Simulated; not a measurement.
## Re: field gradients at two levels of theory

Cell: a COD entry, whose atoms a relaxation with PBE at fixed cell left in place.

```
Re
1.0
     2.76080    0.00000    0.00000
    -1.38040    2.39092    0.00000
     0.00000    0.00000    4.45820
Re
2
Direct
  0.33333 0.66667 0.25000
  0.66667 0.33333 0.75000
```

Atom numbers follow the list; atoms alike are taken as one site, whose name carries the number of the first.

First run. All values are calculated (DFT, PBE, plane waves and PAW, scalar-relativistic, 420 eV cutoff, Γ-centred 14×14×8 k-points, Fermi–Dirac smearing 0.05 eV), not measured.

```tsv
site	atom	V_zz (10²¹ V/m²)	η
Re	1	-6.38	0.00
```

Second run. The same atoms and settings, except that the functional is r2SCAN and the cutoff is 500 eV.

Q: Given the first result, estimate the second.

A: 

| site | atom | V_zz | η | change of V_zz |
| --- | --- | --- | --- | --- |
| Re | 1 | -6.93 | 0.00 | -0.55 |

The largest change of V_zz is on Re, from -6.38 to -6.93.

With no gap above 0.1 eV, as in a metal, the gradients can converge slowly in k. Spin–orbit coupling is left out, which by the program's warning shifts gradients at and beside heavy atoms such as Re by some per cent, and by up to a factor of two.
For the first run: At this cell the PBE pressure is 6 GPa, so with PBE the cell would grow if it were relaxed.

Cost: of two timed runs behind this (inputs of 2 atoms), the shorter took 6.3 s of wall time and the longer 12 s, on one thread of Arm Neoverse V1. Launch command: `dft run input.yaml --threads 1 --pin off --max-ram 3072MiB --backend cpu --events-out ev --progress --plain --runs-dir out`. The hosts were shared with other jobs. The program was a development build.
